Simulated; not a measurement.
With PBEsol (plane waves, PAW), TaMo in the rock salt structure (Fm-3m) relaxes to a = 5.277 Å. Ta has 6 nearest neighbours from 2.64 Å (octahedral); Mo has 6 nearest neighbours from 2.64 Å (octahedral). Its formation energy from the elements is 1.06 eV/atom, with no fitted shifts.

Electronic character: metallic (no gap). Gap from PBEsol with spin–orbit coupling: none (metallic).

The bulk modulus is 180 GPa. The relaxed-ion elastic constants in GPa are C11 = 444, C12 = 47.7, C44 = -117. The highest mode at Γ lies at 242 cm⁻¹.

The start of the workflow was typed in or built on a structure type; neither database checked (COD, Materials Project) lists it. Whether it is the stable phase at ambient conditions was not checked. The cell was relaxed with PBEsol under the symmetry of its start. At this level the phase is mechanically unstable. The run is not spin-polarised. Its formation energy is positive at this level, so the cell may be metastable or incomplete. As this level gives no gap, shear constants depend on the k-mesh and smearing (Fermi–Dirac, 0.1 eV here). As this level gives no gap, phonon frequencies hold no LO–TO term and depend on the k-mesh and smearing (Fermi–Dirac, 0.1 eV here). The references are the lowest solids computed at this level, not always the standard phases. Scalar-relativistic: spin–orbit coupling is off unless named, which matters more the heavier the elements.

Potentials: the earlier of the program's two PAW sets. The files were generated under PBE; for other functionals the program regenerates the frozen cores, and for LDA and PBEsol the local potential too.
